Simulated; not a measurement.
C as a stacking polytype of diamond (all atoms fourfold bonded, not rhombohedral graphite), space group R-3m (No. 166; Pearson symbol hR14), under volume change, plane-wave PAW r²SCAN, shape and atoms relaxed at each volume.

```json
[
 {"V (Å³/atom)": "5.136", "E − E(relaxed) (meV/atom)": "74.4", "P (GPa)": "50.46", "gap on the k-mesh (eV)": "4.89"},
 {"V (Å³/atom)": "5.306", "E − E(relaxed) (meV/atom)": "___", "P (GPa)": "___", "gap on the k-mesh (eV)": "___"},
 {"V (Å³/atom)": "5.475", "E − E(relaxed) (meV/atom)": "7.5", "P (GPa)": "14.51", "gap on the k-mesh (eV)": "4.72"},
 {"V (Å³/atom)": "5.644", "E − E(relaxed) (meV/atom)": "0.0", "P (GPa)": "-0.01", "gap on the k-mesh (eV)": "4.65"},
 {"V (Å³/atom)": "5.814", "E − E(relaxed) (meV/atom)": "6.8", "P (GPa)": "-12.63", "gap on the k-mesh (eV)": "4.57"},
 {"V (Å³/atom)": "5.983", "E − E(relaxed) (meV/atom)": "26.1", "P (GPa)": "-23.61", "gap on the k-mesh (eV)": "4.50"},
 {"V (Å³/atom)": "6.152", "E − E(relaxed) (meV/atom)": "___", "P (GPa)": "___", "gap on the k-mesh (eV)": "___"}
]
```

Question: What belongs in the gaps?

Answer: 
- 5.306, E − E(relaxed) (meV/atom): 31.4
- 5.306, P (GPa): 31.22
- 5.306, gap on the k-mesh (eV): 4.80
- 6.152, E − E(relaxed) (meV/atom): 56.2
- 6.152, P (GPa): -33.14
- 6.152, gap on the k-mesh (eV): 4.43

Question: What does a third-order Birch–Murnaghan fit give for V₀, B₀ and B′?

Answer: V₀ = 5.64 Å³/atom, B₀ = 451 GPa, B′ = 3.7.

Question: How does the gap respond to pressure near equilibrium?

Answer: dE_g/d ln V ≈ -2.5 eV, so dE_g/dP = −(dE_g/d ln V)/B₀ ≈ 5.7 meV/GPa (for the gap sampled on this mesh).

The start of the workflow was typed in or built on a structure type; the Crystallography Open Database files this formula in space group No. 166, but the cells were not matched. It is not the phase usual at ambient conditions (space group No. 194, 227). The cell was relaxed with r²SCAN under the symmetry of its start; whether a distortion lowers the energy is not shown.

Potentials: the later of the program's two PAW sets.
